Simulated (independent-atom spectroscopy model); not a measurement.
La₁₂Ni₆Pb: X-ray fluorescence

Material: La₁₂Ni₆Pb, density 6.874 g/cm³ (from a DFT-relaxed cell). Calculated with the Sherman equation for a thick sample under monochromatic light: primary fluorescence only, ideal detector. Only a fixed set of main lines is modelled (Kα, Kβ; from Sc Lℓ, Lη, Lα, Lβ1-4,6,15, Lγ1-3; from Gd Mα and Mβ, which are rough), and Siegbahn partners within 80 eV are merged at their weighted mean. Lines under 1 keV or 0.3 % are left out.

Input settings:

```yaml
task: "xrf"
elements: ["La", "Ni", "Pb"]
counts: [12, 6, 1]
density: 6.874   # g/cm^3
photon_energy: 8.048   # keV
incidence_angle: 60   # deg
take_off_angle: 40   # deg
```

Conditions: 8.048 keV photons, incidence 60°, take-off 40° from the surface.

```tsv
energy (keV)	assignment	relative intensity	depth (μm)
2.347	Pb Mα1,2	0.79	0.53
2.444	Pb Mβ	0.49	0.58
4.121	La Lℓ	3.2	1.4
4.529	La Lη	1.4	1.6
4.649	La Lα1,2	100.0	1.7
5.042	La Lβ1	61.6	1.9
5.062	La Lβ4	7.6	1.9
5.143	La Lβ3	11.9	1.9
5.212	La Lβ6	1.0	2.0
5.384	La Lβ2,15	20.2	2.1
5.792	La Lγ1	7.8	1.4
6.069	La Lγ2,3	3.0	1.3
```

The depth is the 1/e sampling depth of each line in this geometry.

No peak is listed for Ni: its lines are not excited, lie outside the range or fall under the cut.
